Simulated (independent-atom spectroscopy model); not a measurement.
X-ray reflectivity of B₄C / Ga₂O₃ / BN / GaAs

Calculated: specular X-ray reflectivity by Parratt recursion with Névot-Croce roughness and Henke factors; no beam divergence or background; θ is the grazing angle of incidence, not 2θ. Photon energy 17479.3 eV; layers from the top.

```
layer  density (g/cm³)  thickness (nm)  roughness of its top (nm)
  B₄C             2.29            1.89                        0.4
Ga₂O₃             5.49            33.9                       0.45
   BN             2.03            48.7                       0.16
 GaAs             5.32       substrate                       0.56
```

(θ (°), log₁₀ R): (0.060, -0.01), (0.070, -0.01), (0.080, -0.02), (0.090, -0.02), (0.100, -0.02), (0.110, -0.03), (0.120, -0.04), (0.130, -0.05), (0.140, -0.07), (0.150, -0.18), (0.160, -0.69), (0.170, -0.61), (0.180, -0.97), (0.190, -1.42), (0.200, -1.73), (0.210, -1.01), (0.220, -1.92), (0.230, -1.96), (0.240, -2.47), (0.250, -1.46), (0.260, -2.02), (0.270, -2.20), (0.280, -3.24), (0.290, -2.06), (0.300, -2.15), (0.310, -2.44), (0.320, -2.35), (0.330, -3.31), (0.340, -2.60), (0.350, -3.02), (0.360, -2.38), (0.370, -2.73), (0.380, -4.12), (0.390, -4.17), (0.400, -2.98), (0.410, -2.64), (0.420, -3.37), (0.430, -3.75), (0.440, -3.68), (0.450, -3.14), (0.460, -3.22), (0.470, -3.82), (0.480, -3.29), (0.490, -3.46), (0.500, -3.77), (0.510, -4.56), (0.520, -3.61), (0.530, -3.34), (0.540, -3.76), (0.550, -4.98), (0.560, -4.04), (0.570, -3.69), (0.580, -3.74), (0.590, -4.36), (0.600, -3.93), (0.610, -3.73), (0.620, -4.13), (0.630, -4.86), (0.640, -4.48), (0.650, -3.76)

The reflectivity stays below one half from 0.16° on. Away from its ends the grid shows 14 minima deeper than 0.02 in log₁₀ R, and log₁₀ R is -3.8 at 0.65°. Above the critical angle this step would barely resolve the fastest fringes.
